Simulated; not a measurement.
**antiNiAs-structured AcC**

Level of theory: DFT, PBEsol, scalar-relativistic, no spin polarisation; plane waves to 600 eV with PAW datasets, Γ-centred 10×10×6 mesh, 0.05 eV Gaussian smearing. The datasets are the program's generated set soft_2.

```xyz
4
Lattice="3.9043 0.0000 0.0000 -1.9521 3.3812 0.0000 0.0000 0.0000 6.3932" Properties=species:S:1:pos:R:3 pbc="T T T"
Ac    0.0000    2.2541    1.5983
Ac    1.9521    1.1271    4.7949
C     0.0000    0.0000    0.0000
C     0.0000    0.0000    3.1966
```

The structure was built from a prototype; whether the compound forms in it isn't claimed.

The cell above was scaled in volume, and shape and atoms were relaxed at each volume within its symmetry. Energies are counted from the cell above.

```json
{"V (Å³/atom)": "20.255", "ΔE (meV/atom)": "9.14", "P from the stress (GPa)": "3.55"}
{"V (Å³/atom)": "20.677", "ΔE (meV/atom)": "2.19", "P from the stress (GPa)": "1.71"}
{"V (Å³/atom)": "21.099", "ΔE (meV/atom)": "0.00", "P from the stress (GPa)": "0.00"}
{"V (Å³/atom)": "21.521", "ΔE (meV/atom)": "2.04", "P from the stress (GPa)": "-1.52"}
{"V (Å³/atom)": "21.943", "ΔE (meV/atom)": "7.89", "P from the stress (GPa)": "-2.93"}
```

Problem. Do the energies and the pressures agree? Compare −ΔE/ΔV between neighbouring points (1 meV/Å³ = 0.1602 GPa) with the mean of their pressures.

Solution. 
```json
{"interval (Å³/atom)": "20.26 to 20.68", "−ΔE/ΔV (GPa)": "2.6", "mean P (GPa)": "2.6"}
{"interval (Å³/atom)": "20.68 to 21.10", "−ΔE/ΔV (GPa)": "0.8", "mean P (GPa)": "0.9"}
{"interval (Å³/atom)": "21.10 to 21.52", "−ΔE/ΔV (GPa)": "-0.8", "mean P (GPa)": "-0.8"}
{"interval (Å³/atom)": "21.52 to 21.94", "−ΔE/ΔV (GPa)": "-2.2", "mean P (GPa)": "-2.2"}
```
They differ by 0.02 GPa at most.

Problem. What do the two routes give for V0, B0 and B0′?

Solution. A third-order Birch–Murnaghan fit of the energies: V0 = 21.10 Å³/atom, B0 = 81 GPa, B0′ = 4.6. A polynomial of P in ln V, with B = −dP/d ln V at P = 0: V0 = 21.10 Å³/atom, B0 = 81 GPa, B0′ = 3.7. B0′ isn't converged to its last digit.

B0·V0 = 80.5 GPa × 21.10 Å³ = 10.60 eV/atom sets the scale: near the minimum ΔE ≈ ½ B0 V0 x², with x = V/V0 − 1, and a pressure of 0.8 GPa squeezes the volume by about 1 %. At the ends of the curve: x = −4.0 % predicts 8.5 meV/atom and the run gives 9.1; x = +4.0 % predicts 8.5 meV/atom and the run gives 7.9. Compression costs more and expansion less than the parabola says, since the crystal stiffens as it shrinks; B0′ measures that.

For elements this heavy, spin–orbit coupling would shift levels and gaps; it isn't included here. The run is a metal.

Wall time of the runs with 4 atoms in the input, where recorded: PBEsol fixed-volume relaxation (4 runs), 13 to 15 s each; PBEsol single point, 16 s. They ran on 4 threads of Intel Xeon Platinum 8488C (Sapphire Rapids). Launch command: `dft run input.yaml --threads 4 --pin off --max-ram 4096MiB --backend cpu --events-out ev --progress --plain --runs-dir out`. The times give a sense of scale, and aren't a controlled comparison. The hosts were shared with other jobs. The program was a development build.
